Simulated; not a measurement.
TaP in space group I4_1md (No. 109; Ta on 4a, P on 4a) at seven volumes, the unnamed program at the PBEsol level (PAW), shape and atoms relaxed at each. One row is withheld.

| V (Å³/atom) | P (GPa) |
|---|---|
| 14.055 | 24.88 |
| 14.518 | ? |
| 14.981 | 7.06 |
| 15.445 | 0.00 |
| 15.908 | -6.04 |
| 16.371 | -11.22 |
| 16.835 | -15.65 |

**Question.** Fit the shown pressures and predict the withheld one.

**Answer.** P = (3/2)B₀(x^(7/2) − x^(5/2))[1 + (3/4)(B′ − 4)(x − 1)] with x = (V₀/V)^(2/3). Least squares on the six rows gives V₀ = 15.445 Å³/atom, B₀ = 217 GPa, B′ = 4.13. At V = 14.518, x = 1.0421 and P = 15.26 GPa. The run itself gave 15.29 GPa.

The workflow started from a Materials Project entry (that database holds measured and hypothetical structures alike); the Crystallography Open Database copy checked does not list it. COD files the formula under space group No. 141, a centrosymmetric assignment; the accepted structure of TaP, a Weyl semimetal, is the non-centrosymmetric I4_1md cell used here. Its stability against other phases was not computed. The cell was relaxed with PBEsol under the symmetry of its start; of distortions, only those at the zone centre were tested. No spin polarisation was allowed. Spin–orbit coupling is left out wherever it is not named.

Potentials: the earlier of the program's two PAW sets. The files were generated under PBE; for other functionals the program regenerates the frozen cores, and for LDA and PBEsol the local potential too.
